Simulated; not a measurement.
An unnamed-code run. Input:

Unnamed-code input:
```yaml
crystal:
  lattice:
    - [4.1653688203, 0.0, 0.0]
    - [-2.0826844102, 3.6073152145, 0.0]
    - [0.0, 0.0, 4.3426182972]
  atoms:
    - { symbol: Sm, position: [0.0, 0.0, 0.0] }
    - { symbol: Zn, position: [0.3333333333, 0.6666666667, 0.5] }
    - { symbol: Si, position: [0.6666666667, 0.3333333333, 0.5] }
kpoints:
  mp_grid: { grid: [11, 11, 10] }
hamiltonian:
  xc: r2scan
  pseudopotentials: { kind: paw }
magnetization: { spin_polarized: true }
scf:
  occupations: { method: gaussian, width: 0.05 }
relax:
  f_tol: 0.002
  max_steps: 60
  cell: { stress_tol: 0.008 }
output: { eigenvalues: true, populations: true }
```

Output (shortened):

```
Relaxation: its limit of steps is 60 (relax.max_steps)
Sm: projections on atomic orbitals take those of the free atom [Kr 4d10] 4f6 5s2 5p6 5d0 6s2, of charge +0.00 (hamiltonian.pseudopotentials.projection_atoms) …
Pseudopotentials: kind: paw
Pseudopotential: Sm, paw, valence charge 16
Pseudopotential: Zn, paw, valence charge 12
Pseudopotential: Si, paw, valence charge 4
Functional definition: r2SCAN
Crystal: 3 atoms, lattice volume = 65.251 Å³
Basis set: ecut = 500 eV, 1665 PW (Γ), exchange–correlation on 128×128×128 points (64 copies of the dense FFT grid, shifted against one another)
Bands: 24, of which v1, the nominal top of the filled ones, is band 16 counted from 1 (15 counted from 0)
Symmetry: 12 space group operations
Space group: P-6m2 (ITA 187), of the structure as read, at distance tolerance 4.0e-5 Å
k-points: 96 of 1210 (time reversal used)
PAW frozen core: Sm, regenerated for the run's functional
PAW frozen core: Zn, regenerated for the run's functional
PAW frozen core: Si, regenerated for the run's functional
Initial density: superposition of atomic densities (chi_scale 0.1, normalization cell, long waves kept (reshape's long-wave potential 0.00 eV rms))
Initial wavefunctions: pseudopotential atomic-orbital guess
Eigensolver: davidson
Functional: x = r2scan, c = r2scan; τ floored in thin density (d = 2e-4 eV/Å³)
Mixer restart at iter 1: flushing history
all-band conjugate gradients solve this SCF's bands
spin=Collinear: Kerker preconditioning applied to the charge; magnetization (m = ρ↑ − ρ↓) channel mixes plain (no charge-response kernel on spin).
Mixer restart at iter 5: flushing history
Mixer restart at iter 15: flushing history
Mixer restart at iter 16: flushing history
Mixer restart at iter 17: flushing history
Mixer restart at iter 20: flushing history
SCF 1 converged in 29 iterations: F = -12224.796971 eV  dr2 = 6.76e-9
relax step   1: F+E_penalty+E_count = -12224.79697130 eV  Δ(F+E_penalty+E_count) = +0.000e0 eV  max|allowed force component| = 1.592e-16 eV/Å  Δτ_max = 0.0000 Å  P = +0.005 GPa  Ω = 65.251 Å³  (29 SCF iters, dr2 threshold 1.00e-7 eV, accepted)
density extrapolation: transplant  |δρ|_rms = 1.668e-1 e/Å³  SAD shift = 3.959e-4 e/Å³
Crystal: 3 atoms, lattice volume = 65.276 Å³
Initial density: handed on by an earlier stage of this run
Initial wavefunctions: those handed on with the density
spin=Collinear: Kerker preconditioning applied to the charge; magnetization (m = ρ↑ − ρ↓) channel mixes plain (no charge-response kernel on spin).
SCF 2 converged in 10 iterations: F = -12224.796968 eV  dr2 = 9.11e-10
relax step   2: F+E_penalty+E_count = -12224.79696826 eV  Δ(F+E_penalty+E_count) = +3.043e-6 eV  max|allowed force component| = 2.390e-17 eV/Å  Δτ_max = 0.0000 Å  P = -0.008 GPa  Ω = 65.276 Å³  energy of the carried Pulay correction = -6.992e-6 eV  (10 SCF …
density extrapolation: transplant  |δρ|_rms = 1.668e-1 e/Å³  SAD shift = 9.421e-5 e/Å³
Crystal: 3 atoms, lattice volume = 65.267 Å³
spin=Collinear: Kerker preconditioning applied to the charge; magnetization (m = ρ↑ − ρ↓) channel mixes plain (no charge-response kernel on spin).
SCF 3 converged in 10 iterations: F = -12224.796971 eV  dr2 = 1.77e-10
relax step   3: F+E_penalty+E_count = -12224.79697103 eV  Δ(F+E_penalty+E_count) = -2.768e-6 eV  max|allowed force component| = 9.907e-17 eV/Å  Δτ_max = 0.0000 Å  P = -0.002 GPa  Ω = 65.267 Å³  energy of the carried Pulay correction = -4.590e-6 eV  (10 SCF …
Crystal: 3 atoms, lattice volume = 65.267 Å³
Initial wavefunctions: pseudopotential atomic-orbital guess (no wavefunctions were taken with the density)
spin=Collinear: Kerker preconditioning applied to the charge; magnetization (m = ρ↑ − ρ↓) channel mixes plain (no charge-response kernel on spin).
SCF 4 converged in 14 iterations: F = -12224.796975 eV  dr2 = 1.49e-13
relax step   4: F+E_penalty+E_count = -12224.79697482 eV  Δ(F+E_penalty+E_count) = -3.790e-6 eV  max|allowed force component| = 1.469e-16 eV/Å  Δτ_max = 0.0000 Å  P = -0.002 GPa  Ω = 65.267 Å³  stress off target by 2.38e-3 GPa  SCF on the basis re-selected at …
the relaxation's final electronic state is not compared with the one that a single-point calculation of its input finds at the relaxed geometry …
SCF converged after 14 iterations
Stability not checked (another_mixer)
Magnetization: 6.0154 μB (19.0077 up, 12.9923 down)
Absolute magnetization: 6.2096 μB (∫|ρ↑−ρ↓|, with the PAW one-centre terms)
Spin contamination: 0.0416 ħ² per cell (⟨S²⟩ above its minimum at these occupations)
Per-site moments (μB) at R_I (Å): [(5.640522569972898, 1.3367191686588795), (0.023632397691355153, 0.9919151634602446), (-0.05855802012712735, 0.9919151634602446)]
Free energy (F): -12224.796975 eV
Harris-Foulkes:  -12224.796975 eV  (|F-HF|=0.00e0)
Internal energy: -12224.791750 eV  (E = F + TS)
E sigma→0 (E₀):  -12224.794362 eV
Entropy (-TS):   -0.005225 eV (-1.742 meV/atom)
Fermi energy:    10.449240 eV
--- Per-component energies (eV) ---
  E_band       = 22.926802
  E_kinetic    = 507.364069
  E_local      = -3342.491667  (includes V_loc(G=0)·N_el)
  E_nonlocal   = 1029.275852
  E_hartree    = 1371.716966
  E_xc         = -346.969139
  E_vxc        = -320.385616  (∫ρ·V_xc dr)
  E_paw        = -8606.335950  (= ΣΔE_a)
  E_vpaw       = -611.737910  (= ΣTr[D̂ρ^β])
  E_aug_tail   = -0.000047  (compensation charges beyond the density's cutoff)
  E_vtau       = 17.468175  (kinetic-family band-sum trace: ∫τ·v_τ [+ j·A + Jᵃ·Aᵃ] dr)
  E_ewald      = -2837.312960
  E_core_change = -0.038873  (= ΣΔE_core)
  E_smearing   = -0.005225  (= −TS)
  E_closure    = 0.000000  (closes the sum)
  Σ components = -12224.796975   (vs F -12224.796975, Δ=0.00e0)
--- Forces (eV/Å), atoms counted from 1 ---
  atom   1  Sm     0.00000000     0.00000000     0.00000000
  atom   2  Zn     0.00000000     0.00000000     0.00000000
  atom   3  Si     0.00000000     0.00000000     0.00000000
  max |Σ_I F_I| component: 1.14e-16 eV/Å
--- Stress (GPa, compression-positive) ---
       -0.002383       0.000000       0.000000
        0.000000      -0.002383       0.000000
        0.000000       0.000000      -0.000636
  P = ⅓ Tr σ = -0.0018 GPa (-0.018 kbar)
  The stress holds the Pulay correction. Without it, at fixed plane waves, as pw.x and ABINIT print it: P = -0.0489 GPa
  The stress includes an estimate of the error left by incomplete SCF convergence (largest component 0.0000 GPa).
--- Band table (eV; the first three rows and the last of 192) ---
  k-point 0 ↑: bands = ["-31.2027", "-10.1796", "-9.9674", "-9.9674", "0.3580", "2.7116", "2.7116", "2.8912", "2.9294", "2.9294", "8.5620", "8.5620", "9.2623", "9.4716", "9.7154", "9.7154", "9.7746", "9.7746", "10.1107", "10.1985", "11.1730", "12.5928", "13.9892", "13.9892"]
  k-point 1 ↑: bands = ["-31.2023", "-10.1935", "-9.9663", "-9.9663", "0.4316", "2.7091", "2.7091", "2.9084", "2.9287", "2.9287", "8.5663", "8.5663", "8.7857", "9.2623", "9.6119", "9.6119", "9.9524", "9.9524", "10.1326", "10.5553", "11.4020", "12.6713", "13.3207", "13.3207"]
  k-point 2 ↑: bands = ["-31.2014", "-10.2296", "-9.9635", "-9.9635", "0.6327", "2.7027", "2.7027", "2.9264", "2.9264", "2.9613", "7.7907", "8.5784", "8.5784", "9.2624", "9.5348", "9.5348", "10.1601", "10.2480", "10.2480", "10.7195", "12.0400", "12.5973", "12.5973", "12.8839"]
  k-point 95 ↓: bands = ["-28.1698", "-8.2563", "-7.8552", "-7.7979", "1.9307", "2.8498", "2.8810", "2.9045", "2.9273", "3.8798", "5.1404", "7.9983", "9.1004", "10.8610", "13.5680", "14.4107", "14.4881", "14.7123", "14.7418", "14.8162", "14.8294", "15.6778", …
  band table: 24 of 24 bands, residual norms ≤ 1.0e-3 eV
--- Relaxed structure (3 steps of the walk, 3 accepted, 1 SCFs on fresh bases) ---
  F+E_penalty+E_count = -12224.79697482 eV   max|allowed force component| = 1.469e-16 eV/Å   (the final SCF, on the basis selected at the relaxed cell)
to start a new deck from the relaxed geometry:
  cell:  # Å, volume = 65.2673 Å³
    - [4.164963539178501, 2.8864530113446498e-11, 0.0]
    - [-2.0824817696142484, 3.606964230750094, 0.0]
    - [0.0, 0.0, 4.34453041350007]
  atoms:
    - { symbol: Sm, position: [0.0, 0.0, 0.0] }
    - { symbol: Zn, position: [0.3333333333333332, 0.6666666666666666, 0.49999999999999994] }
    - { symbol: Si, position: [0.6666666666666665, 0.3333333333333332, 0.49999999999999994] }
--- Löwdin populations: 3 sites ---
  site symbol       q [e]    m [muB]
     0     Sm     16.1526     6.0710
     1     Zn     10.6710     0.0043
     2     Si      4.9041    -0.1414
  spilling = 0.008511 (of n_electrons = 32.000000)
```

Cost: roughly 13 core-minutes on shared cores.

The workflow started from a Materials Project entry (that database holds measured and hypothetical structures alike); the Crystallography Open Database copy checked does not list it. With Zn and Si taken as one species the cell has the higher symmetry P6/mmm, so it may be an ordered model of a mixed-site phase. Its standing as an ambient phase is unchecked. The r²SCAN relaxation kept the symmetry of its start; whether a distortion lowers the energy is not shown. The run started spin-polarised, from site moments left out of the input above, and ended ferromagnetic, the only order run, not a proven ground state. The cell computed holds one magnetic atom, so no antiferromagnetic order was within reach. Caveat: open 4f shells can settle in a state that is not the lowest. No Hubbard U is applied. Spin–orbit coupling is left out wherever it is not named.

Potentials: the later of the program's two PAW sets.

The unnamed code is a plane-wave DFT program.
